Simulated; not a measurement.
Given:

Si2MoN4:
```
Si2MoN4
1.0
    2.88713     0.00000     0.00000
   -1.44356     2.50033     0.00000
    0.00000     0.00000    20.83197
Mo N Si
2 8 4
Cartesian
  0.00000   1.66688   5.20799
  1.44356   0.83344  15.62398
  1.44356   0.83344   6.45076
  0.00000   1.66688  16.86675
  0.00000   1.66688  14.38121
  1.44356   0.83344   3.96523
  0.00000   0.00000   8.67803
  0.00000   0.00000  19.09401
  0.00000   0.00000  12.15395
  0.00000   0.00000   1.73796
  1.44356   0.83344   8.18346
  0.00000   1.66688  18.59945
  0.00000   1.66688  12.64851
  1.44356   0.83344   2.23252
```

This is the r²SCAN+D4-relaxed structure.

**Question.** All from plane-wave PAW r²SCAN+D4, unless another level is named. Estimate the Bader charges.

**Answer.** Mo +1.78, N -2.38 to -1.70, Si +3.19 e.

Space group P6_3/mmc. The start of the workflow was typed in or built on a structure type; neither database checked (COD, Materials Project) lists it. Its standing as an ambient phase is unchecked. The cell was relaxed with r²SCAN+D4 under the symmetry of its start; whether a distortion lowers the energy is not shown. The workflow began spin-polarised and lost its moments.

Potentials: the later of the program's two PAW sets.
